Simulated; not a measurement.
A: hypothetical PtSe$_{2}$ (2H-MoS2 type, space group P6_3/mmc), a = b = 3.591 Å, c = 11.251 Å, α = β = 90.00°, γ = 120.00°
B: SnSe (GeS type, space group Pnma), a = 11.5358 Å, b = 4.1209 Å, c = 4.5782 Å, α = β = γ = 90.00°
C: hypothetical Ta2N (anti-CdI2 type), a = b = 3.067 Å, c = 4.884 Å, α = β = 90.00°, γ = 120.00°
D: WS2 (2H-MoS2 type, space group P6_3/mmc), a = b = 3.170 Å, c = 12.492 Å, α = β = 90.00°, γ = 120.00°

Scan: energy against volume (even scaling of the relaxed cell, symmetry kept). All come from one method, each on a k mesh of its own. All were relaxed with their symmetry unable to fall. PtSe2 is run without spin polarisation. PtSe2 was placed on the 2H-MoS2 prototype; in this space group it isn't among the measured cells at hand, so it is a hypothetical phase, unless it forms under other conditions; the measured ambient cells at hand have space group No. 164. Spin-orbit coupling is left out. Ta2N is run without spin polarisation. Ta2N was placed on the CdI2 prototype; in this space group it isn't among the measured cells at hand, so it is a hypothetical phase, unless it forms under other conditions. WS2 is run without spin polarisation.

Order them by bulk modulus at fixed cell shape (fitted) (highest first) at the level r2SCAN+rVV10 (plane waves to 500 eV, PAW, scalar-relativistic).

C (297 GPa), D (80.7 GPa), A (48.4 GPa), B (32.0 GPa)

(A scan under strain: stresses follow from slopes of the energy per volume, elastic moduli from its curvatures.)
